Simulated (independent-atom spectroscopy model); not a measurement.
Angle-resolved photoemission from 5.5 nm ZrO₂ on Si

Simulated: angle-resolved photoelectron peak ratio of a uniform film on a substrate, with effective attenuation lengths from TPP-2M inelastic mean free paths (nominal band gaps) corrected for elastic scattering by the single-scattering albedo, Dirac-Hartree-Slater cross sections, magic-angle geometry in the dipole approximation. Angles are from the surface normal. Film ZrO₂ (5.54 g/cm³) on Si (2.33 g/cm³), photon energy 9251.7 eV, peaks Zr 2s (film) and Si 1s (substrate).

Attenuation lengths: 8.62 nm for the film peak in the film, 9.40 nm for the substrate peak in the film and 12.1 nm in the substrate.

The ratio is R = R∞·[1 − exp(−d/(L_f cos θ))]/exp(−d/(L_s cos θ)), with L_f and L_s the first two lengths and R∞ = 0.9630 the ratio of the bulk signals, which holds the third.

```tsv
emission angle (°)	film/substrate ratio
0	0.816
10	0.832
20	0.885
30	0.987
40	1.17
45	1.31
50	1.51
55	1.79
```
